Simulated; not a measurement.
Crystals of one structure type (rock salt), relaxed and computed with plane-wave PAW r²SCAN.

| crystal | a (Å) | ΔH_f (eV/atom) | B₀ by P(V) fit (GPa) |
|---|---|---|---|
| AlRu | 4.937 | 0.16 | 155 |
| NbRu | 5.164 | 0.34 | 200 |
| MoRu | 5.072 | 0.90 | 230 |
| TaRu | 5.169 | 0.33 | 214 |

Typed or built starts, not in the databases checked: AlRu, rock salt; NbRu, rock salt; MoRu, rock salt; TaRu, rock salt. Unstable at this level: AlRu, rock salt; NbRu, rock salt; MoRu, rock salt; TaRu, rock salt. All cells were relaxed under the symmetry of their starts (and spin orders); stability against distortions was not tested throughout. Rows with no word on spin ran without spin polarisation. Scalar-relativistic: spin–orbit coupling is off unless named, which matters more the heavier the elements.

Potentials: the earlier of the program's two PAW sets.

Formation energies count from the lowest solids of the elements computed at the same level, not from gases.
